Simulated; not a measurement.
Input:

Input:
```yaml
crystal:
  lattice:
    - [0.0, 1.8997658004, 1.8997658004]
    - [1.8997658004, 0.0, 1.8997658004]
    - [1.8997658004, 1.8997658004, 0.0]
  atoms:
    - { symbol: Rh, position: [0.0, 0.0, 0.0] }
kpoints:
  mp_grid: { grid: [18, 18, 18] }
hamiltonian:
  xc: r2scan
  pseudopotentials: { kind: paw }
scf:
  occupations: { method: gaussian, width: 0.1 }
relax:
  f_tol: 0.01
  max_steps: 60
  cell: { stress_tol: 0.015 }
output: { eigenvalues: true }
```

Output (shortened):

```
Pseudopotential: Rh, paw, valence charge 17
Functional definition: r2SCAN
Crystal: 1 atoms, lattice volume = 13.713 Å³
Basis set: ecut = 500 eV, 331 PW (Γ), exchange–correlation on 80×80×80 points (64 copies of the dense FFT grid, shifted against one another)
Bands: 13, of which v1, the nominal top of the filled ones, is band 9 counted from 1 (8 counted from 0)
Symmetry: 48 space group operations
Space group: Fm-3m (ITA 225), of the structure as read, at distance tolerance 2.4e-5 Å
k-points: 195 of 5832
SCF iter   1: F=—  HF=-6415.264326 eV  |F-HF|=—  |Δ(HF+E_count)|=         —  Δρ=1.01e-2  dr2=3.74e-3  dr2_τ=9.87e-3  ethr=1.77e-3  ⟨swp⟩=5.3  Hψ=14353  notcnv=0
preconditioner: auto → none
SCF iter   2: F=—  HF=-6415.275433 eV  |F-HF|=—  |Δ(HF+E_count)|=   1.11e-2  Δρ=5.45e-3  dr2=1.22e-3  dr2_τ=1.79e-4  ethr=2.20e-5  ⟨swp⟩=2.0  Hψ=5791  notcnv=0  defer=60
SCF iter   3: F=—  HF=-6415.275786 eV  |F-HF|=—  |Δ(HF+E_count)|=   3.53e-4  Δρ=1.04e-3  dr2=1.47e-4  dr2_τ=1.49e-5  ethr=7.15e-6  ⟨swp⟩=2.3  Hψ=3616  notcnv=0  defer=60
SCF iter   4: F=—  HF=-6415.275768 eV  |F-HF|=—  |Δ(HF+E_count)|=   1.85e-5  Δρ=2.87e-4  dr2=3.93e-6  dr2_τ=3.07e-6  ethr=8.63e-7  ⟨swp⟩=2.6  Hψ=3874  notcnv=0  defer=60
SCF iter   5: F=—  HF=-6415.275771 eV  |F-HF|=—  |Δ(HF+E_count)|=   3.09e-6  Δρ=8.36e-5  dr2=3.22e-7  dr2_τ=7.38e-8  ethr=2.31e-8  ⟨swp⟩=2.9  Hψ=4417  notcnv=0  defer=60
SCF iter   6: F=-6415.275772 eV  HF=-6415.275772 eV  |F-HF|=8.54e-10  |Δ(HF+E_count)|=   7.58e-7  Δρ=1.06e-5  dr2=3.28e-9  dr2_τ=5.51e-9  ethr=5.88e-10  ⟨swp⟩=6.1  Hψ=12173  notcnv=0
SCF 1 converged in 6 iterations: F = -6415.275772 eV  dr2 = 3.28e-9
relax step   1: F+E_penalty+E_count = -6415.27577169 eV  Δ(F+E_penalty+E_count) = +0.000e0 eV  max|allowed force component| = 0.000e0 eV/Å  Δτ_max = 0.0000 Å  P = +0.079 GPa  Ω = 13.713 Å³  (6 SCF iters, dr2 threshold 1.00e-7 eV, accepted)
Crystal: 1 atoms, lattice volume = 13.720 Å³
Basis set: ecut = 500 eV, 339 PW (Γ), exchange–correlation on 80×80×80 points (64 copies of the dense FFT grid, shifted against one another)
iter 1 solved again at ethr=7.05e-9 eV; its pass at ethr=3.10e-3 eV (dr2=1.20e-6 eV) is discarded
SCF iter   1: F=—  HF=-6415.275762 eV  |F-HF|=—  |Δ(HF+E_count)|=         —  Δρ=9.45e-5  dr2=1.19e-6  dr2_τ=8.09e-6  ethr=7.05e-9  ⟨swp⟩=2.0  Hψ=16631  notcnv=0
preconditioner: auto → none
SCF iter   2: F=—  HF=-6415.275771 eV  |F-HF|=—  |Δ(HF+E_count)|=   8.66e-6  Δρ=7.64e-5  dr2=6.45e-7  dr2_τ=9.48e-8  ethr=6.98e-9  ⟨swp⟩=2.0  Hψ=3869  notcnv=0
SCF iter   3: F=—  HF=-6415.275770 eV  |F-HF|=—  |Δ(HF+E_count)|=   1.84e-7  Δρ=2.45e-5  dr2=5.16e-8  dr2_τ=6.30e-9  ethr=3.79e-9  ⟨swp⟩=2.3  Hψ=3586  notcnv=0
SCF iter   4: F=-6415.275770 eV  HF=-6415.275770 eV  |F-HF|=1.03e-8  |Δ(HF+E_count)|=   3.56e-9  Δρ=1.07e-5  dr2=1.50e-8  dr2_τ=6.69e-10  ethr=9.21e-11  ⟨swp⟩=4.2  Hψ=8426  notcnv=0
SCF 2 converged in 4 iterations: F = -6415.275770 eV  dr2 = 1.50e-8
relax step   2: F+E_penalty+E_count = -6415.27577040 eV  Δ(F+E_penalty+E_count) = +1.286e-6 eV  max|allowed force component| = 0.000e0 eV/Å  Δτ_max = 0.0000 Å  P = -0.066 GPa  Ω = 13.720 Å³  energy of the carried Pulay correction = -1.561e-6 eV  (4 SCF iters, …
Crystal: 1 atoms, lattice volume = 13.717 Å³
iter 1 solved again at ethr=7.75e-10 eV; its pass at ethr=3.10e-3 eV (dr2=1.32e-7 eV) is discarded
SCF iter   1: F=—  HF=-6415.275770 eV  |F-HF|=—  |Δ(HF+E_count)|=         —  Δρ=3.11e-5  dr2=1.30e-7  dr2_τ=1.73e-6  ethr=7.75e-10  ⟨swp⟩=2.0  Hψ=16689  notcnv=0
preconditioner: auto → none
SCF iter   2: F=—  HF=-6415.275772 eV  |F-HF|=—  |Δ(HF+E_count)|=   1.86e-6  Δρ=3.11e-5  dr2=1.11e-7  dr2_τ=1.28e-8  ethr=7.67e-10  ⟨swp⟩=2.0  Hψ=4103  notcnv=0
SCF iter   3: F=—  HF=-6415.275772 eV  |F-HF|=—  |Δ(HF+E_count)|=   3.03e-8  Δρ=1.18e-5  dr2=1.39e-8  dr2_τ=1.30e-9  ethr=6.54e-10  ⟨swp⟩=2.0  Hψ=3389  notcnv=0
SCF iter   4: F=-6415.275772 eV  HF=-6415.275772 eV  |F-HF|=1.67e-9  |Δ(HF+E_count)|=   2.32e-9  Δρ=4.34e-6  dr2=2.47e-9  dr2_τ=1.11e-10  ethr=6.38e-11  ⟨swp⟩=4.0  Hψ=8354  notcnv=0
SCF 3 converged in 4 iterations: F = -6415.275772 eV  dr2 = 2.47e-9
relax step   3: F+E_penalty+E_count = -6415.27577178 eV  Δ(F+E_penalty+E_count) = -1.375e-6 eV  max|allowed force component| = 0.000e0 eV/Å  Δτ_max = 0.0000 Å  P =  0.000 GPa  Ω = 13.717 Å³  energy of the carried Pulay correction = -8.520e-7 eV  (4 SCF iters, …
Crystal: 1 atoms, lattice volume = 13.717 Å³
iter 1 solved again at ethr=1.84e-8 eV; its pass at ethr=3.10e-3 eV (dr2=3.13e-6 eV) is discarded
SCF iter   1: F=—  HF=-6415.275771 eV  |F-HF|=—  |Δ(HF+E_count)|=         —  Δρ=4.23e-6  dr2=2.36e-9  dr2_τ=9.37e-11  ethr=1.84e-8  ⟨swp⟩=3.0  Hψ=21324  notcnv=0
preconditioner: auto → none
SCF iter   2: F=—  HF=-6415.275772 eV  |F-HF|=—  |Δ(HF+E_count)|=   5.62e-7  Δρ=1.24e-6  dr2=1.12e-10  dr2_τ=7.21e-11  ethr=1.39e-11  ⟨swp⟩=2.3  Hψ=4304  notcnv=0
SCF iter   3: F=—  HF=-6415.275772 eV  |F-HF|=—  |Δ(HF+E_count)|=  7.28e-12  Δρ=4.34e-7  dr2=1.07e-11  dr2_τ=3.67e-12  ethr=6.62e-13 (applied; sched 1.00e-12)  ⟨swp⟩=2.4  Hψ=3788  notcnv=0
SCF iter   4: F=—  HF=-6415.275772 eV  |F-HF|=—  |Δ(HF+E_count)|=  1.27e-11  Δρ=1.46e-7  dr2=1.93e-12  dr2_τ=5.96e-13  ethr=6.31e-14 (applied; sched 1.00e-12)  ⟨swp⟩=2.0  Hψ=4215  notcnv=0
SCF iter   5: F=-6415.275772 eV  HF=-6415.275772 eV  |F-HF|=3.64e-12  |Δ(HF+E_count)|=    0.00e0  Δρ=4.78e-8  dr2=2.24e-13  dr2_τ=2.57e-14  ethr=1.00e-12  ⟨swp⟩=4.0  Hψ=8377  notcnv=0
SCF 4 converged in 5 iterations: F = -6415.275772 eV  dr2 = 2.24e-13
relax step   4: F+E_penalty+E_count = -6415.27577178 eV  Δ(F+E_penalty+E_count) = -1.070e-9 eV  max|allowed force component| = 0.000e0 eV/Å  Δτ_max = 0.0000 Å  P =  0.000 GPa  Ω = 13.717 Å³  stress off target by 1.63e-4 GPa  SCF on the basis re-selected at …
basis re-selected at this cell: Δ(F+E_penalty+E_count) = -1.070e-9 eV, ΔP = +0.000 GPa vs the last step
SCF converged after 5 iterations
Stability not checked: this state was not tested for a lower state beside it, because too few of the mixer's solves of this state at the end of the SCF gave a …
Free energy (F): -6415.275772 eV
Harris-Foulkes:  -6415.275772 eV  (|F-HF|=3.64e-12)
Internal energy: -6415.268964 eV  (E = F + TS)
E sigma→0 (E₀):  -6415.272368 eV
Entropy (-TS):   -0.006807 eV (-6.807 meV/atom)
Fermi energy:    22.276194 eV
--- Per-component energies (eV) ---
  E_band       = -101.561338
  E_kinetic    = 573.197940
  E_local      = -1561.109584  (includes V_loc(G=0)·N_el)
  E_nonlocal   = 355.303017
  E_hartree    = 549.328673
  E_xc         = -216.847083
  E_vxc        = -314.183280  (∫ρ·V_xc dr)
  E_paw        = -3604.185133  (= ΣΔE_a)
  E_vpaw       = -274.681255  (= ΣTr[D̂ρ^β])
  E_aug_tail   = 0.000696  (compensation charges beyond the density's cutoff)
  E_vtau       = 21.253805  (kinetic-family band-sum trace: ∫τ·v_τ [+ j·A + Jᵃ·Aᵃ] dr)
  E_ewald      = -2510.587532
  E_core_change = -0.369959  (= ΣΔE_core)
  E_smearing   = -0.006807  (= −TS)
  E_closure    = 0.000000  (closes the sum)
  Σ components = -6415.275772   (vs F -6415.275772, Δ=0.00e0)
  [band-id]    e_kinetic+e_local+e_nonlocal+2·e_hartree+e_vxc+e_vpaw+e_augmentation_tail+e_vtau = -101.561316   (vs E_band -101.561338, Δ=2.23e-5)
--- Forces (eV/Å), atoms counted from 1 ---
  atom   1  Rh     0.00000000     0.00000000     0.00000000
  max |Σ_I F_I| component: 0.0 eV/Å
--- Stress (GPa, compression-positive) ---
       -0.000163       0.000000       0.000000
        0.000000      -0.000163       0.000000
        0.000000       0.000000      -0.000163
  P = ⅓ Tr σ = -0.0002 GPa (-0.002 kbar)
--- Band table (eV; the first three rows and the last of 195) ---
  k-point 0: bands = ["-58.8838", "-25.5175", "-25.5175", "-25.5175", "14.1051", "19.0891", "19.0891", "19.0891", "21.1899", "21.1899", "38.7473", "44.3965", "44.3965"]
  k-point 1: bands = ["-58.8801", "-25.5419", "-25.5207", "-25.5207", "14.2354", "19.0312", "19.1402", "19.1402", "21.1617", "21.1617", "38.9332", "43.7282", "44.5837"]
  k-point 2: bands = ["-58.8694", "-25.6118", "-25.5302", "-25.5302", "14.6085", "18.8872", "19.2731", "19.2731", "21.1019", "21.1019", "39.4313", "42.2985", "45.1283"]
  k-point 194: bands = ["-58.7185", "-26.0706", "-25.9925", "-25.8120", "17.0014", "17.8756", "18.8389", "21.0582", "23.3210", "31.6025", "33.1620", "34.1869", "35.5765"]
--- Relaxed structure (3 steps of the walk, 3 accepted, 1 SCFs on fresh bases) ---
  F+E_penalty+E_count = -6415.27577178 eV   max|allowed force component| = 0.000e0 eV/Å   (the final SCF, on the basis selected at the relaxed cell)
  cell:  # Å, volume = 13.7168 Å³
    - [0.0, 1.8999429434291804, 1.8999429434291804]
    - [1.8999429434291804, 0.0, 1.8999429434291804]
    - [1.8999429434291804, 1.8999429434291804, 0.0]
  atoms:
    - { symbol: Rh, position: [0.0, 0.0, 0.0] }
```

Cost: very roughly 22 core-seconds on shared cores.

The r²SCAN relaxation kept the symmetry of its start. No spin polarisation was allowed. Spin–orbit coupling is left out wherever it is not named.

Potentials: the later of the program's two PAW sets.

The program is a plane-wave DFT code.
